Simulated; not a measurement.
MgSe:
```yaml
crystal:
  lattice:
    - [4.22189, 0.00000, 0.00000]
    - [-2.11095, 3.65627, 0.00000]
    - [0.00000, 0.00000, 6.81468]
  atoms:
    - { symbol: Mg, position: [0.66667, 0.33333, 0.49819] }
    - { symbol: Mg, position: [0.33333, 0.66667, 0.99819] }
    - { symbol: Se, position: [0.66667, 0.33333, 0.87681] }
    - { symbol: Se, position: [0.33333, 0.66667, 0.37681] }
```

Relaxed with r²SCAN. Special points in fractions of this cell's reciprocal vectors: Γ (0.000, 0.000, 0.000); M (0.500, 0.000, 0.000); K (0.333, 0.333, 0.000); A (0.000, 0.000, 0.500); L (0.500, 0.000, 0.500); H (0.333, 0.333, 0.500).

**Question.** List the band energies nearest the valence-band maximum at these points for plane-wave PAW r²SCAN.

**Answer.** In eV from the valence-band maximum; about four levels below and three above (degenerate sets whole), none deeper than 8.9 eV; points with the same levels are listed once.

| k | below | above |
|---|---|---|
| Γ | -0.51 -0.51 -0.07 -0.07 0.00 | 3.35 4.62 7.43 7.43 |
| M | -1.92 -1.22 -0.95 -0.44 | 4.73 5.23 5.74 |
| K | -2.35 -2.35 -1.37 -1.37 -1.37 | 4.82 7.32 7.58 7.58 |
| A | -0.30 -0.30 -0.30 -0.30 | 4.86 4.86 7.62 7.62 7.62 7.62 |
| L | -0.87 -0.87 -0.84 -0.84 | 4.60 4.60 6.22 6.22 |
| H | -1.98 -1.98 -0.56 -0.56 | 5.68 5.68 6.47 6.47 |

Space group P6_3mc (wurtzite). The workflow started from a Materials Project entry (that database holds measured and hypothetical structures alike); the Crystallography Open Database copy checked does not list it. COD files the formula under space group No. 225, so this cell is another polymorph or a model. Whether it is the stable phase at ambient conditions was not checked. The cell was relaxed with r²SCAN under the symmetry of its start; its stability against distortions is not shown here. Spin–orbit coupling is left out wherever it is not named.

Potentials: the later of the program's two PAW sets.
